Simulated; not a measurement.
SnO$_{2}$ in space group P4_2/nmc (No. 137; Sn on 2a, O on 4d) at seven volumes, DFT-PBEsol with PAW potentials, shape and atoms relaxed at each. One row is withheld.

```
V (Å³/atom)  P (GPa)  gap on the k-mesh (eV)
-----------  -------  ----------------------
10.372         18.82                    1.50
10.714         11.29                    1.28
11.056          5.08                    1.09
11.398          0.00                    0.93
11.739         -4.13                    0.80
12.081             ?                       ?
12.423         -9.90                    0.57
```

Task: Fit the shown pressures and predict the withheld one.

Result: P = (3/2)B₀(x^(7/2) − x^(5/2))[1 + (3/4)(B′ − 4)(x − 1)] with x = (V₀/V)^(2/3). Least squares on the six rows gives V₀ = 11.399 Å³/atom, B₀ = 150 GPa, B′ = 6.07. At V = 12.081, x = 0.9620 and P = -7.30 GPa. The run itself gave -7.38 GPa.

Task: Do the same for the gap.

Result: A parabola in y = ln(V/V₀) gives E_g = 0.93 + (-5.0)y + (10)y² eV; at y = 0.0581 that is 0.67 eV. The run gave 0.68 eV.

A made-up cell: these elements were put on the sites of a structure type; neither database checked (COD, Materials Project) lists it. It is not the phase usual at ambient conditions (space group No. 136). The cell was relaxed with PBEsol under the symmetry of its start. At this level the phase is mechanically unstable. Scalar-relativistic: spin–orbit coupling is off unless named, which matters more the heavier the elements.

Potentials: the later of the program's two PAW sets.
